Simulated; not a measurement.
ZnS:
```yaml
crystal:
  lattice:
    - [3.56502, 0.00000, 0.00000]
    - [-1.78251, 3.08740, 0.00000]
    - [0.00000, 0.00000, 5.81645]
  atoms:
    - { symbol: Zn, position: [0.00000, 0.00000, 0.00000] }
    - { symbol: Zn, position: [0.00000, 0.00000, 0.50000] }
    - { symbol: S, position: [0.33333, 0.66667, 0.25000] }
    - { symbol: S, position: [0.66667, 0.33333, 0.75000] }
```

x, y and z are the axes in which the lattice vectors are written.

**Question.** Give the high-frequency dielectric tensor and the Born effective charge tensors of the independent atoms from DFPT, DFT-PBEsol with PAW potentials.

**Answer.** 
ε∞:
```
10.6  0.00  0.00
0.00  10.6  0.00
0.00  0.00  11.6
```
Z* of atom 1 (Zn), rows: field, columns: displacement, in e:
```
2.92  0.00  0.00
0.00  2.92  0.00
0.00  0.00  3.13
```
Z* of atom 3 (S), rows: field, columns: displacement, in e:
```
-2.92   0.00   0.00
 0.00  -2.92   0.00
 0.00   0.00  -3.13
```

Space group P6_3/mmc (NiAs type). The start of the workflow was typed in or built on a structure type; neither database checked (COD, Materials Project) lists it. It is not the phase usual at ambient conditions (space group No. 186, 216). The PBEsol relaxation kept the symmetry of its start; phonons on a q-mesh show weakly imaginary modes.

Potentials: the later of the program's two PAW sets.
